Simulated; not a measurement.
A starting guess for Nb2AlB2:

```
CELL_PARAMETERS angstrom
      1.53080    -5.78720     0.00000
      1.53080     5.78720     0.00000
      0.00000     0.00000     3.03220
ATOMIC_POSITIONS crystal
  Al 0.00000 0.00000 0.00000
  Nb 0.35307 0.64693 0.50000
  Nb 0.64693 0.35307 0.50000
  B  0.20579 0.79421 0.00000
  B  0.79421 0.20579 0.00000
```

What pressure and largest force component does plane-wave PAW r²SCAN find here?

38.1 GPa and 2.30 eV/Å.

Cell and atoms are relaxed under the start's symmetry. What changes?

The volume grows by 12.6 % and the energy changes by -201 meV/atom; space group Cmmm. Structure at the end of this first relaxation, on a coarse k-mesh:
```
CELL_PARAMETERS angstrom
      1.57469    -5.80474     0.00000
      1.57469     5.80474     0.00000
      0.00000     0.00000     3.30928
ATOMIC_POSITIONS crystal
  Al 0.00000 0.00000 0.00000
  Nb 0.35790 0.64210 0.50000
  Nb 0.64210 0.35790 0.50000
  B  0.21027 0.78973 0.00000
  B  0.78973 0.21027 0.00000
```

The start of the workflow was typed in or built on a structure type; neither database checked (COD, Materials Project) lists it. Whether it is the stable phase at ambient conditions was not checked. The cell was relaxed with r²SCAN under the symmetry of its start; its stability against distortions is not shown here. No spin polarisation was allowed.

Potentials: the later of the program's two PAW sets.
